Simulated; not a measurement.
### Question
CoPtO2 in space group R-3m (No. 166; Co on 3b, Pt on 3a, O on 6c) is relaxed with plane-wave PAW LDA. What lattice parameters of the conventional cell result?

### Answer
a = 2.783 Å, c = 17.561 Å.

### Question
Give the free coordinates with the occupied sites.

### Answer
In one choice of origin and axes:

```json
[
 {"atom": "Co", "site": "3b", "symmetry": "-3m", "x": "0.0000", "y": "0.0000", "z": "0.5000"},
 {"atom": "Pt", "site": "3a", "symmetry": "-3m", "x": "0.0000", "y": "0.0000", "z": "0.0000"},
 {"atom": "O", "site": "6c", "symmetry": "3m", "x": "0.0000", "y": "0.0000", "z": "0.1123"}
]
```

### Question
Is it a metal or does it have a gap at this level?

### Answer
No gap at this level.

Symmetry was held in the LDA relaxation; of distortions, only those at the zone centre were tested. No spin polarisation was allowed. No Hubbard U is applied. Without spin polarisation and U, an open-shell compound can come out a false metal. Spin–orbit coupling is left out wherever it is not named.

Potentials: the later of the program's two PAW sets.
